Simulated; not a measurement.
**Is this Ga4O stable against decomposition?**

Theory: DFT PBE, scalar-relativistic, plane waves, PAW. All cells share a 420 eV cutoff and Γ-centred k meshes spaced at most about 0.3 Å⁻¹ (about 0.25 or finer for metals, 2π included). No spin polarisation.

Formation energies are uncorrected and refer to the elements' standard structures at the same level (O₂ as a molecule).

These are static total energies at zero pressure.

The competitors are the elements and 3 reference phases of this chemical system (from databases or known types: Ga2O, Ga2O3, GaO), relaxed at the same level; other known phases may be missing.

The candidate was reached from: random cell.

```cif
data_structure
_symmetry_space_group_name_H-M 'P-6m2'
_symmetry_Int_Tables_number 187
_cell_length_a 6.1167
_cell_length_b 6.1167
_cell_length_c 2.7939
_cell_angle_alpha 90.000
_cell_angle_beta 90.000
_cell_angle_gamma 120.000
_cell_volume 90.53
loop_
_atom_site_label
_atom_site_type_symbol
_atom_site_symmetry_multiplicity
_atom_site_Wyckoff_symbol
_atom_site_fract_x
_atom_site_fract_y
_atom_site_fract_z
_atom_site_occupancy
Ga1 Ga 3 k 0.83337 0.16663 0.50000 1
Ga2 Ga 1 d 0.33333 0.66667 0.50000 1
O1 O 1 a 0.00000 0.00000 0.00000 1
```

Question: Into what would it decompose?

Answer: Its formation energy is -0.223 eV/atom. The lowest competing mixture at this composition is this:

```
phase    space group             source  share of atoms  ΔE_f (eV/atom)
   Ga              -            element          0.6667         -0.0013
Ga2O3  C2/m (No. 12)  Materials Project          0.3333          -1.823
```

The lowest database cell of Ga (-0.0013) lies slightly below the reference, hence the non-zero entry.

The mixture lies at -0.608 eV/atom, and the candidate lies 0.39 eV/atom above it. The candidate matches no cell in the subsets of the Crystallography Open Database and the Materials Project at hand. The margin is far too high for a likely synthesis.
